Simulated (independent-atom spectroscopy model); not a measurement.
## X-ray reflectivity of BaTiO₃ / Sc / LiF / SiO₂

Model calculation of the specular X-ray reflectivity by Parratt recursion with Névot-Croce roughness and Henke factors; no beam divergence or background; θ is the grazing angle of incidence, not 2θ. Photon energy 8047.8 eV; layers from the top.

```
 layer  density (g/cm³)  thickness (nm)  roughness of its top (nm)
BaTiO₃             5.57            28.5                       0.25
    Sc             2.58            15.6                       0.69
   LiF             2.44            10.8                       0.16
  SiO₂              2.2       substrate                       0.81
```

```
θ (°)  log₁₀ R
 0.07    -0.02
 0.09    -0.03
 0.11    -0.03
 0.13    -0.04
 0.15    -0.05
 0.17    -0.06
 0.19    -0.07
 0.21    -0.08
 0.23    -0.10
 0.25    -0.12
 0.27    -0.15
 0.29    -0.19
 0.31    -0.29
 0.33    -0.50
 0.35    -0.90
 0.37    -0.99
 0.39    -0.97
 0.41    -1.17
 0.43    -1.56
 0.45    -1.77
 0.47    -1.63
 0.49    -1.56
 0.51    -1.63
 0.53    -1.83
 0.55    -2.16
 0.57    -2.37
 0.59    -2.21
 0.61    -2.04
 0.63    -2.02
 0.65    -2.16
 0.67    -2.46
 0.69    -2.78
 0.71    -2.73
 0.73    -2.54
 0.75    -2.45
 0.77    -2.48
 0.79    -2.59
 0.81    -2.79
 0.83    -3.07
 0.85    -3.16
```

The reflectivity stays below one half from 0.33° on. Away from its ends the grid shows 4 minima deeper than 0.02 in log₁₀ R, and log₁₀ R is -3.2 at 0.85°.
